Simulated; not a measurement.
**Two states of CoP**

```xyz
4
Lattice="2.7005 2.7005 0.0000 -2.7005 2.7005 0.0000 0.0000 0.0000 5.4010" Properties=species:S:1:pos:R:3 pbc="T T T"
Co    0.0000    0.0000    0.0000
Co    0.0000    2.7005    2.7005
P     1.3502    1.3502    1.3502
P    -1.3502    1.3502    4.0507
```

Method: r2SCAN; PAW, plane waves to 500 eV, 6×6×5 Γ-centred mesh, gaussian occupations (width 0.0504 eV), atoms fixed.

State A: Co1 down, Co2 up (collinear spin). State B: Co1 up, Co2 up (collinear spin).

Question: Compare the two self-consistent states.

Answer: State A is lower by 19.7 meV an atom at zero smearing.

```
state  free energy (meV/atom)  largest moment in a small sphere (μB)  net moment (μB/cell)  gap on mesh (eV)  pressure (GPa)  largest force (eV/Å)
    A                     0.0                                   1.64                  0.00             metal           -15.2                  0.00
    B                    19.8                                   1.51                  2.74             metal           -15.0                  0.00
```

Origin: a known structure type with other elements, at an estimated volume, so it need not be a known compound. Caveats: atoms or cell far from equilibrium.

Of two timed runs behind this (inputs of 4 atoms), the shorter took 2.3 min of wall time and the longer 4.5 min, on one thread (processor not recorded). The program was a development build.
